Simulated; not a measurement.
GeO2:
```yaml
crystal:
  lattice:
    - [4.42833, 0.00000, 0.00000]
    - [0.00000, 4.42833, 0.00000]
    - [0.00000, 0.00000, 2.88437]
  atoms:
    - { symbol: Ge, position: [0.50000, 0.50000, 0.50000] }
    - { symbol: Ge, position: [0.00000, 0.00000, 0.00000] }
    - { symbol: O, position: [0.69370, 0.69370, 0.00000] }
    - { symbol: O, position: [0.30630, 0.30630, 0.00000] }
    - { symbol: O, position: [0.80630, 0.19370, 0.50000] }
    - { symbol: O, position: [0.19370, 0.80630, 0.50000] }
```

Relaxed with PBEsol.

Give the optical modes at the zone centre with their infrared activity from DFPT, PBEsol (plane waves, PAW).

Transverse frequencies, without the LO–TO term; a row sums one degenerate level.

```csv
ω (cm⁻¹),degeneracy,IR ((D/Å)²/amu),activity,symmetry
148,1,0.00,IR-inactive,B1g
202,1,0.00,IR-inactive,B1u
287,2,40.80,IR,Eu
348,2,1.09,IR,Eu
436,1,0.00,IR-inactive,A2g
490,1,40.99,IR,A2u
507,2,0.00,IR-inactive,Eg
624,2,35.75,IR,Eu
627,1,0.00,IR-inactive,B1u
671,1,0.00,IR-inactive,A1g
817,1,0.00,IR-inactive,B2g
```

How high does the top mode go among those that the LO–TO term moves?

788 cm⁻¹ for q along x, 788 cm⁻¹ for q along y, 755 cm⁻¹ for q along z.

Space group P4_2/mnm (rutile). Symmetry was held in the PBEsol relaxation; phonons on a q-mesh show no instability.

Potentials: the earlier of the program's two PAW sets. The files were generated under PBE; for other functionals the program regenerates the frozen cores, and for LDA and PBEsol the local potential too.
